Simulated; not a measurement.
Au:
```yaml
crystal:
  lattice:
    - [2.74089, 0.00000, 0.00000]
    - [-1.37044, 2.37368, 0.00000]
    - [0.00000, 0.00000, 26.00000]
  atoms:
    - { symbol: Au, position: [0.00000, 0.00000, 0.50000] }
```
Free-standing layer in the xy plane with vacuum along z and no interaction between images.

Relaxed with PBE. Special points in fractions of this cell's reciprocal vectors: Γ (0.000, 0.000, 0.000); M (0.500, 0.000, 0.000); K (0.333, 0.333, 0.000).

### Question
List the band energies nearest the Fermi level at these points for the unnamed program at the PBE level (PAW).

### Answer
In eV from the Fermi level; about four levels below and three above (degenerate sets whole), none deeper than 8.9 eV; … stands for higher levels left out; points with the same levels are listed once.

```tsv
k	below	above
Γ	-3.71 -3.71 -3.06 -1.44 -1.44	1.34 …
M	-4.27 -2.04 -2.00 -0.47	2.12 5.26 …
K	-3.74 -3.74 -3.43 -3.43 -2.03	5.27 …
```

Space group P6/mmm (flat triangular-type). The layer was typed in or built on a layer type; whether it exists free-standing was not checked. It is flat by the symmetry kept. The PBE relaxation kept the symmetry of its start; its stability against distortions is not shown here. Spin–orbit coupling is left out wherever it is not named.

Potentials: the later of the program's two PAW sets.
